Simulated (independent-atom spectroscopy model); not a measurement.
**X-ray fluorescence of Zn₂FeWO₆**

Material: Zn₂FeWO₆, density 6.759 g/cm³ (from a DFT-relaxed cell). Calculated with the Sherman equation for a thick sample under monochromatic light: primary fluorescence only, ideal detector. Only a fixed set of main lines is modelled (Kα, Kβ; from Sc Lℓ, Lη, Lα, Lβ1-4,6,15, Lγ1-3; from Gd Mα and Mβ, which are rough), and Siegbahn partners within 80 eV are merged at their weighted mean. Lines under 1 keV or 0.3 % are left out.

Conditions: 59.54 keV photons, incidence 60°, take-off 40° from the surface.

```csv
energy (keV),assignment,relative intensity,depth (μm)
1.773,"W Mα1,2",0.66,0.52
6.400,"Fe Kα1,2",12.8,5.8
7.058,"Fe Kβ1,3",2.2,7.5
7.387,W Lℓ,1.9,6.3
8.391,"W Lα1,2",56.5,8.6
8.631,"Zn Kα1,2",100.0,9.3
8.724,W Lη,1.2,9.5
9.525,W Lβ4,15.6,12
9.572,"Zn Kβ1,3",17.8,12
9.612,W Lβ6,0.89,12
9.672,W Lβ1,31.7,6.9
9.819,W Lβ3,11.7,7.2
9.960,"W Lβ2,15",8.6,7.4
11.285,W Lγ1,6.0,7.0
11.646,"W Lγ2,3",4.7,6.4
```

The depth is the 1/e sampling depth of each line in this geometry.

Task: How do the shares of the listed intensity compare with the atomic fractions?

Result: W: 51.2 % of the intensity, 10.0 % of the atoms; Zn: 43.3 % of the intensity, 20.0 % of the atoms; Fe: 5.5 % of the intensity, 10.0 % of the atoms. Excitation, fluorescence yield and absorption in the matrix differ from line to line. No peak is listed for O (not excited, outside the range or under the cut).
